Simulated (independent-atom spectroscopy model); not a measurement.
X-ray reflectivity of CeO₂ / SrTiO₃

Model calculation of the specular X-ray reflectivity by Parratt recursion with Névot-Croce roughness and Henke factors; no beam divergence or background; θ is the grazing angle of incidence, not 2θ. Photon energy 6930.3 eV; layers from the top.

```csv
layer,density (g/cm³),thickness (nm),roughness of its top (nm)
CeO₂,6.81,9.91,0.22
SrTiO₃,5.12,substrate,0.69
```

```csv
θ (°),log₁₀ R
0.1,-0.04
0.15,-0.06
0.2,-0.09
0.25,-0.13
0.3,-0.18
0.35,-0.30
0.4,-0.61
0.45,-0.86
0.5,-1.12
0.55,-1.41
0.6,-1.72
0.65,-2.00
0.7,-2.18
0.75,-2.26
0.8,-2.31
0.85,-2.36
0.9,-2.44
0.95,-2.56
1,-2.71
1.05,-2.88
1.1,-3.03
1.15,-3.14
1.2,-3.20
1.25,-3.22
1.3,-3.24
1.35,-3.27
1.4,-3.33
1.45,-3.42
1.5,-3.52
1.55,-3.64
1.6,-3.73
1.65,-3.80
1.7,-3.84
1.75,-3.86
1.8,-3.88
1.85,-3.92
1.9,-3.96
1.95,-4.03
2,-4.10
2.05,-4.18
2.1,-4.25
2.15,-4.30
2.2,-4.34
2.25,-4.37
2.3,-4.40
2.35,-4.43
2.4,-4.47
2.45,-4.52
2.5,-4.57
2.55,-4.63
2.6,-4.68
2.65,-4.73
2.7,-4.76
2.75,-4.80
2.8,-4.83
2.85,-4.86
2.9,-4.90
2.95,-4.94
3,-4.98
3.05,-5.03
```

The reflectivity stays below one half from 0.35° on. Away from its ends the grid shows no minima deeper than 0.02 in log₁₀ R, and log₁₀ R is -5.0 at 3.05°.
